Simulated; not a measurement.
Input and command of a plane-wave DFT calculation:

```yaml
crystal:
  lattice:
    - [5.0414376713, 0.0, 0.0]
    - [-2.5207188356, 4.3660130949, 0.0]
    - [0.0, 0.0, 9.994093]
  atoms:
    - { symbol: Cs, position: [0.0, 0.0, 0.206802] }
    - { symbol: Cs, position: [0.0, 0.0, 0.793198] }
    - { symbol: As, position: [0.33333333, 0.66666667, 0.5] }
    - { symbol: As, position: [0.66666667, 0.33333333, 0.5] }
    - { symbol: O, position: [0.0, 0.3982, 0.608222] }
    - { symbol: O, position: [0.3982, 0.0, 0.608222] }
    - { symbol: O, position: [0.3982, 0.3982, 0.391778] }
    - { symbol: O, position: [0.6018, 0.6018, 0.608222] }
    - { symbol: O, position: [0.6018, 0.0, 0.391778] }
    - { symbol: O, position: [0.0, 0.6018, 0.391778] }
basis:
  ecutwfc: 500
kpoints:
  mp_grid: { grid: [6, 6, 4] }
hamiltonian:
  xc: r2scan
scf:
  occupations: { method: gaussian, width: 0.02 }
output:
  forces: true
  stress: true
  eigenvalues: true
  populations: true
  write_density: true
  write_potential: true
  elf: true
  volumetric_format: npy
```

```bash
dft run input.yaml --threads 2 --pin off --max-ram 3584MiB --backend cpu --events-out ev --progress --plain --runs-dir out
```

Processor: Intel(R) Xeon(R) Platinum 8488C (Sapphire Rapids), 2 threads, on a host shared with other jobs.

Estimate time, memory and problem size.

About 17 s on 2 threads of Intel(R) Xeon(R) Platinum 8488C (Sapphire Rapids), with other jobs on the host, peak memory 1.2 GiB. It solves 52 bands at 24 k points (the mesh reduced by the symmetry that the task leaves, which can be less than the crystal's) with about 5563 plane waves, in 8 SCF iterations.
